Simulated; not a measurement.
An input:

Input:
```yaml
crystal:
  lattice:
    - [2.4909944246, 1.4381763016, 4.6097100315]
    - [-2.4909944246, 1.4381763016, 4.6097100315]
    - [0.0, -2.8763526032, 4.6097100315]
  atoms:
    - { symbol: Zn, position: [0.6319839568, 0.6319839568, 0.6319839568] }
    - { symbol: Zn, position: [0.3680160432, 0.3680160432, 0.3680160432] }
    - { symbol: Ge, position: [0.843853328, 0.843853328, 0.843853328] }
    - { symbol: Ge, position: [0.156146672, 0.156146672, 0.156146672] }
    - { symbol: O, position: [0.5610235668, 0.9537288608, 0.2160000515] }
    - { symbol: O, position: [0.4389764332, 0.0462711392, 0.7839999485] }
    - { symbol: O, position: [0.2160000515, 0.5610235668, 0.9537288608] }
    - { symbol: O, position: [0.7839999485, 0.4389764332, 0.0462711392] }
    - { symbol: O, position: [0.9537288608, 0.2160000515, 0.5610235668] }
    - { symbol: O, position: [0.0462711392, 0.7839999485, 0.4389764332] }
kpoints:
  mp_grid: { grid: [7, 7, 7] }
basis: { xc_grid: 2 }
hamiltonian:
  xc: pbesol
  pseudopotentials: { kind: paw }
scf:
  occupations: { method: gaussian, width: 0.01 }
relax:
  f_tol: 0.002
  max_steps: 60
  cell: { stress_tol: 0.03 }
output: { eigenvalues: true }
```

### Question
How many symmetry operations and irreducible k-points will the run report?

### Answer
6 operations, 60 of 343 k-points.

### Question
With a cutoff of 420 eV, how many plane waves at Γ?

### Answer
1923.

It took around 60 core-seconds (rough) on shared server cores.

Space group R-3. The workflow started from a Materials Project entry (that database holds measured and hypothetical structures alike); the Crystallography Open Database copy checked does not list it. Whether it is the stable phase at ambient conditions was not checked. The PBEsol relaxation kept the symmetry of its start; its stability against distortions is not shown here.

Potentials: the later of the program's two PAW sets.

The program is a plane-wave DFT code.
